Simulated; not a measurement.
The relaxed structure here is a generated cell of ZrS2: the first start was made by placing the elements on the sites of a structure type, and the end was not matched to a known phase here, so it may be hypothetical. Known forms of ZrS2 include space group No. 164.

One stationary structure of ZrS2. Calculation: PBEsol (plane waves to 420 eV, PAW, scalar-relativistic).

```xyz
3
Lattice="4.3165 0.0000 0.0000 -2.1583 3.7382 0.0000 0.0000 0.0000 3.0621" Properties=species:S:1:pos:R:3 pbc="T T T"
Zr     0.0000     0.0000     0.0000
S      0.0000     2.4922     1.5311
S      2.1583     1.2461     1.5311
```

Task: Find the space group and the Wyckoff positions (tolerance 0.01 Å).

Result: Space group P6/mmm (No. 191); a = b = 4.317 Å, c = 3.062 Å, α = β = 90.00°, γ = 120.00°

```csv
atom,site,symmetry,x,y,z
Zr,1a,6/mmm,0.0000,0.0000,0.0000
S,2d,-6m2,0.3333,0.6667,0.5000
```

Task: Give the shortest distances between elements (the closest pairs, up to four, under 3.6 Å).

Result: S–S 2.49 Å; S–Zr 2.92 Å; Zr–Zr 3.06 Å.

| Item | Result |
|---|---|
| Volume per atom | 16.47 Å³ |
| Density | 5.22 g/cm³ |
| Band gap | zero (metallic) |
| Density of states at the Fermi level | about 0.45 states/eV/atom (0.05 eV Fermi–Dirac broadening, 13×13×15 k-mesh) |

No spin polarisation in the result.

The run could not lower the symmetry of its start; a shaken copy of this end point relaxes with PBEsol to Immm (No. 71), 1.01 eV/atom lower.
